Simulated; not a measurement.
## Run, YSb

input.yaml

```yaml
crystal:
  lattice:
    - [0.0, 3.041456, 3.041456]
    - [3.041456, 0.0, 3.041456]
    - [3.041456, 3.041456, 0.0]
  atoms:
    - { symbol: "Y", position: [0.5, 0.5, 0.5] }
    - { symbol: Sb, position: [0.0, 0.0, 0.0] }
  symmetry: { tolerance: 0.0003 }
kpoints:
  mp_grid: { grid: [10, 10, 10], shift: [0, 0, 0] }
  band_path:
    path:
      - [0.0, 0.0, 0.0]
      - [0.5, 0.0, 0.5]
      - [0.625, 0.25, 0.625]
      - [0.375, 0.375, 0.75]
      - [0.0, 0.0, 0.0]
      - [0.5, 0.5, 0.5]
      - [0.5, 0.25, 0.75]
      - [0.5, 0.0, 0.5]
    npoints: 8
magnetization:
  spin_polarized: false
scf:
  occupations: { method: fermi_dirac, width: 0.0995 }
  lower_state_search: "off"
  max_iter: 200
hamiltonian:
  pseudopotentials: { kind: paw }
  xc: r2scan
basis:
  ecutwfc: 500
  fft_grid_basis: typed
output:
  forces: true
  stress: true
  eigenvalues: true
  bader: true
  populations: true
  elf: true
  write_potential: true
  volumetric_format: npy
  dos:
    e_range: [-12, 8]
    de: 0.05
    projected: { site_lists: { Sb: [Sb], "Y": ["Y"] } }
checkpoint:
  read: saved_state
```

The saved state is an earlier solution for the same cell, perhaps on another mesh. 

Output (shortened):

```
SCF iter   1: F=-10361.6267 eV  Δρ=5.92e-4  dr2=8.83e-5  dr2_τ=7.91e-4
SCF iter   2: F=-10361.6268 eV  Δρ=3.01e-4  dr2=1.62e-5  dr2_τ=1.15e-5
SCF iter   3: F=-10361.6269 eV  Δρ=6.69e-5  dr2=1.69e-6  dr2_τ=4.81e-7
SCF iter   4: F=-10361.6269 eV  Δρ=1.86e-5  dr2=1.61e-7  dr2_τ=9.64e-9
SCF iter   5: F=-10361.6269 eV  Δρ=6.10e-6  dr2=1.98e-8  dr2_τ=1.74e-9
Free energy (F): -10361.6269 eV
Harris-Foulkes:  -10361.6269 eV  (|F-HF|=4.34e-8)
Internal energy: -10361.6185 eV  (E = F + TS)
E sigma→0 (E₀):  -10361.6227 eV
Entropy (-TS):   -0.0083 eV (-4.168 meV/atom)
Fermi energy:    10.7705 eV
--- Per-component energies (eV) ---
  E_band       = -270.9410
  E_kinetic    = 514.6177
  E_local      = -2157.3693  (includes V_loc(G=0)·N_el)
  E_nonlocal   = 413.7754
  E_hartree    = 913.1703
  E_xc         = -297.5299
  E_vxc        = -327.4574  (∫ρ·V_xc dr)
  E_paw        = -7445.3516  (= ΣΔE_a)
  E_vpaw       = -559.7667  (= ΣTr[D̂ρ^β])
  E_aug_tail   = 0.0000  (compensation charges beyond the density's cutoff)
  E_vtau       = 18.9153  (kinetic-family band-sum trace: ∫τ·v_τ [+ j·A + Jᵃ·Aᵃ] dr)
  E_ewald      = -2303.2832
  E_core_change = 0.3521  (= ΣΔE_core)
  E_smearing   = -0.0083  (= −TS)
--- Stress (GPa, compression-positive) ---
        4.4191       0.0000       0.0000
        0.0000       4.4191       0.0000
        0.0000       0.0000       4.4191
  P = ⅓ Tr σ = 4.4191 GPa (44.191 kbar)
--- Löwdin populations: 2 sites ---
  site symbol       q [e]
     0      Y     10.5372
     1     Sb     15.4176
  spilling = 0.0017 (of n_electrons = 26.0000)
--- Bader charges: 2 sites ---
  site symbol  charge [e]  shift [e]
     0      Y      1.7142     0.0000
     1     Sb     -1.7142     0.0000
```

Total energies depend on the potentials used, so only differences within one code and one set of settings carry meaning.

Origin: a known structure type with other elements, at an estimated volume, so it need not be a known compound.

Time and hardware: the run behind this (2 atoms in its input) took 16 s of wall time on one thread (processor not recorded). The program was a development build.
